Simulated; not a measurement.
Generalised stacking fault of ZrN (rock salt) on the {100} plane. The cell below holds the perfect crystal with the plane normal along z; tilting its third vector by the shift puts one fault into each cell, between planes 2.30 Å apart, at fixed cell height.

```
ZrN
1.0
    3.24897     0.00000     0.00000
    0.00000     3.24897     0.00000
    1.62449     1.62449     6.89211
N Zr
3 3
Direct
  0.00000   0.00000   0.83333
  0.33333   0.33333   0.16667
  0.66667   0.66667   0.50000
  0.50000   0.50000   0.83333
  0.83333   0.83333   0.16667
  0.16667   0.16667   0.50000
```

In-plane vectors a = (3.249, 0.000) Å, b = (0.000, 3.249) Å, area 10.56 Å². The shift is s times the vector a (length 3.249 Å), so s = 1 restores the start. The shift is rigid: no atom relaxes. γ = [E(shift) − E(0)] / area.

Calculation: PBE (plane waves to 420 eV, PAW, scalar-relativistic). k mesh 12×12×12 (Γ-centred), Fermi-Dirac smearing 0.05 eV. Energies are extrapolated to zero smearing. With partly filled bands, the k mesh leaves noise in γ, roughly 0.02 J/m² as judged from a few cases. Faults lie only 6.9 Å apart, and holding the cell height and the atoms raises γ above its relaxed value. ZrN is run without spin polarisation. ZrN was relaxed with its symmetry unable to fall. The zero of γ is zero shift. The last digit holds for this mesh only.

```json
[
 {"s": "0.000", "γ (J/m²)": "0.00"},
 {"s": "0.083", "γ (J/m²)": "0.22"},
 {"s": "0.167", "γ (J/m²)": "0.83"},
 {"s": "0.250", "γ (J/m²)": "1.73"},
 {"s": "0.333", "γ (J/m²)": "2.72"},
 {"s": "0.417", "γ (J/m²)": "3.52"},
 {"s": "0.500", "γ (J/m²)": "3.83"},
 {"s": "0.583", "γ (J/m²)": "3.52"},
 {"s": "0.667", "γ (J/m²)": "2.72"},
 {"s": "0.750", "γ (J/m²)": "1.73"},
 {"s": "0.833", "γ (J/m²)": "0.83"},
 {"s": "0.917", "γ (J/m²)": "0.22"}
]
```

Task: Does γ have a local minimum between the ends of the line, and at which s?

Result: No computed point is one.

Task: By a periodic cubic spline through the points, what shear stress does the steepest rise of γ from s = 0 correspond to?

Result: 37 GPa. A slope of 1 mJ/m² per Å is 0.01 GPa.

(The slope of γ gives the shear force per area between the displaced halves; near zero shift its curvature is an elastic stiffness.)
